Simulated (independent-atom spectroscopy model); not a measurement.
# SeO₂: electron backscattering and penetration

Material: SeO₂, density 4.316 g/cm³ (from a cell in the Crystallography Open Database). Monte Carlo simulation with 6000 electron tracks, free-atom Dirac elastic cross sections and the Joy-Luo stopping power; no straggling, secondaries or channelling.

Beam tilt 0° from the normal.

```
beam (keV)  backscatter coefficient  mean exit energy / beam energy  depth holding 99 % of tracks (nm)  median deposition depth (nm)  radius holding 90 % of exits (nm)
         2                     0.25                            0.67                                 56                            18                                 27
        15                     0.26                            0.66                               1300                           430                                740
        50                     0.27                            0.66                              10000                          3200                               5900
```

Run: 1.2 s of CPU time on 1 thread of Intel(R) Xeon(R) Processor @ 2.60GHz (shared host), peak memory 0.87 GiB.
